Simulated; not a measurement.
SiRu:
```yaml
crystal:
  lattice:
    - [4.70638, 0.00000, 0.00000]
    - [0.00000, 4.70638, 0.00000]
    - [0.00000, 0.00000, 4.70638]
  atoms:
    - { symbol: Si, position: [0.16241, 0.33759, 0.66241] }
    - { symbol: Si, position: [0.33759, 0.66241, 0.16241] }
    - { symbol: Si, position: [0.66241, 0.16241, 0.33759] }
    - { symbol: Si, position: [0.83759, 0.83759, 0.83759] }
    - { symbol: Ru, position: [0.87054, 0.62946, 0.37054] }
    - { symbol: Ru, position: [0.62946, 0.37054, 0.87054] }
    - { symbol: Ru, position: [0.37054, 0.87054, 0.62946] }
    - { symbol: Ru, position: [0.12946, 0.12946, 0.12946] }
```

Relaxed with r²SCAN. Special points in fractions of this cell's reciprocal vectors: Γ (0.000, 0.000, 0.000); X (0.000, 0.500, 0.000); M (0.500, 0.500, 0.000); R (0.500, 0.500, 0.500); X1 (0.500, 0.000, 0.000).

Problem. List the band energies nearest the valence-band maximum at these points for r²SCAN with spin–orbit coupling (plane waves, PAW).

Solution. In eV from the valence-band maximum; about four levels below and three above (degenerate sets whole), none deeper than 8.9 eV; points with the same levels are listed once.

```csv
k,below,above
Γ,-0.42 -0.42 -0.42 -0.42,1.04 1.04 1.15 1.15 1.15 1.15
X,-0.27 -0.27 -0.16 -0.16,0.28 0.28 0.36 0.36
M,-0.97 -0.97 -0.97 -0.97,1.08 1.08 1.08 1.08
R,-1.24 -1.24 -1.24 -1.24 -1.24 -1.24 -1.08 -1.08,0.73 0.73 0.78 0.78 0.78 0.78 0.78 0.78
```

Space group P2_13. The r²SCAN relaxation kept the symmetry of its start. No spin polarisation was allowed.

Potentials: the earlier of the program's two PAW sets.
